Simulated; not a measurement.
# Rb6Na and its competing phases

Level of theory: DFT PBE, scalar-relativistic, plane waves, PAW. All cells share a 420 eV cutoff and Γ-centred k meshes spaced at most about 0.3 Å⁻¹ (about 0.25 or finer for metals, 2π included). No spin polarisation.

Energies over the elements count from the elements' standard structures at the same level, with no fitted energy shifts.

These are static total energies at zero pressure.

The competitors are the elements and 2 reference phases of this chemical system (from databases or known types: Rb3Na, RbNa3), relaxed at the same level; other known phases may be missing.

The candidate was reached from: random cell.

```cif
data_structure
_symmetry_space_group_name_H-M 'Pm-3m'
_symmetry_Int_Tables_number 221
_cell_length_a 8.6874
_cell_length_b 8.6874
_cell_length_c 8.6874
_cell_angle_alpha 90.000
_cell_angle_beta 90.000
_cell_angle_gamma 90.000
_cell_volume 655.64
loop_
_atom_site_label
_atom_site_type_symbol
_atom_site_symmetry_multiplicity
_atom_site_Wyckoff_symbol
_atom_site_fract_x
_atom_site_fract_y
_atom_site_fract_z
_atom_site_occupancy
Rb1 Rb 3 c 0.00000 0.50000 0.50000 1
Rb2 Rb 3 d 0.50000 0.00000 0.00000 1
Na1 Na 1 a 0.00000 0.00000 0.00000 1
```

Question: Where does it stand against these competitors?

Answer: Not stable. Its formation energy is 0.148 eV/atom. The lowest competing mixture at this composition is this:

```csv
phase,space group,source,share of atoms,ΔE_f (eV/atom)
Rb,-,element,0.8571,-0.0019
Na,-,element,0.1429,-0.0014
```

The lowest database cells of Rb (-0.0019) and Na (-0.0014) lie slightly below the reference, hence the non-zero entries.

The mixture lies at -0.002 eV/atom, and the candidate lies 150 meV/atom above it. The candidate matches no cell in the subsets of the Crystallography Open Database and the Materials Project at hand. It is metastable at best. Whether it is a true minimum wasn't tested by phonons.
